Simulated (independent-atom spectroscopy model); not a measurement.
**Sr₂BN₂Cl: ion backscattering**

Material: Sr₂BN₂Cl, density 3.388 g/cm³ (from a DFT-relaxed cell). Calculated for a thin film: kinematic factor at the mean atomic weight, Rutherford cross section in the laboratory frame with L'Ecuyer screening, area = atoms × cross section. Energy loss, isotope splitting and nuclear resonances are left out, resolution is ideal, and atoms about as light as the ion give no peak.

Conditions: 2.3 MeV ⁴He ions, scattering angle 165°.

| energy (keV) | assignment | relative intensity | kinematic factor | cross section (b/sr) |
| --- | --- | --- | --- | --- |
| 498 | B | 0.66 | 0.2166 | 0.0190 |
| 724 | N | 2.9 | 0.3147 | 0.0421 |
| 1473 | Cl | 9.8 | 0.6403 | 0.285 |
| 1922 | Sr | 100.0 | 0.8355 | 1.45 |
